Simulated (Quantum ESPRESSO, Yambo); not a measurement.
# MoTe2 monolayer at -1.5 % biaxial strain: DFT and GW levels

```
CELL_PARAMETERS angstrom
      3.43955     0.00000     0.00000
     -1.71977     2.97874     0.00000
      0.00000     0.00000    16.60000
ATOMIC_POSITIONS crystal
  Mo 0.00000 0.00000 0.00000
  Te 0.66667 0.33333 0.10979
  Te 0.66667 0.33333 0.89021
```

The PBEsol cell relaxed from Materials Project entry mp-602 was given a biaxial strain of -1.5 % in the plane, and the atoms were relaxed again, with the Coulomb interaction truncated along z.

Starting point: PBE (stringent potentials; Quantum ESPRESSO, PseudoDojo norm-conserving, 107 Ry, no spin-orbit coupling). G0W0 in Yambo: 6×6×1 Γ-centred k mesh, bands 10 to 138 and a 8 Ry block in the screening, 138 bands in G with the Bruneval-Gonze terminator, plasmon pole fitted at 27.2 eV, slab-truncated Coulomb interaction, stochastic integration of W near q = 0.

| Property | Result |
|---|---|
| PBE gap along the band path | 1.20 eV |
| PBE gap between the mesh's edge points (K → (0.167, 0.167)) | 1.26 eV |
| G0W0 gap between the same points | 1.74 eV |
| PBE smallest direct gap on the mesh (at K) | 1.34 eV |
| G0W0 direct gap at that point | 1.96 eV |
| estimate of the fundamental G0W0 gap (path gap plus the correction; the mesh misses a band edge) | 1.67 eV |

```tsv
k point	band	E PBE (eV)	E QP (eV)	shift (eV)	Z
Γ	VB	-0.73	-0.85	-0.12	0.73
Γ	CB	3.44	3.92	0.48	0.74
(0.167, 0.167)	VB	-0.52	-0.57	-0.05	0.73
(0.167, 0.167)	CB	1.26	1.72	0.46	0.73
K	VB	0.00	-0.02	-0.02	0.73
K	CB	1.34	1.94	0.60	0.72
```

Energies count from the PBE valence-band maximum.

Convergence of the G0W0 settings was not tested.

Without spin-orbit coupling, band edges of such heavy elements can be off by tenths of an eV.
